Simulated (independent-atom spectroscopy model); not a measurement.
Simulated ion backscattering from a thin film (Rutherford cross sections with L'Ecuyer screening, mean atomic weights, no energy loss or resonances); ideal resolution, and atoms about as light as the ion give no peak. Conditions: 2 MeV ⁴He ions, scattering angle 160°.

**Question.** Which composition gives this spectrum?

```tsv
energy (keV)	relative intensity
155	1.3
742	17.0
872	11.1
1514	100.0
```

In this model the signal per atom, relative to the largest, is 0.00626 for the peak at 155, 0.0849 for the peak at 742, 0.111 for the peak at 872, 1.00 for the peak at 1514.

A. Li₂FeO₂F
B. LiFeOF
C. LiFe₂OF₃
D. LiFe₅O₃F₅

**Answer.** A. Assignments: 155 Li, 742 O, 872 F, 1514 Fe. Intensity over signal per atom gives Li 1.3/0.00626 ≈ 200, O 17.0/0.0849 ≈ 200, F 11.1/0.111 ≈ 100, Fe 100.0/1.00 ≈ 100, in the ratio 2 : 2 : 1 : 1.
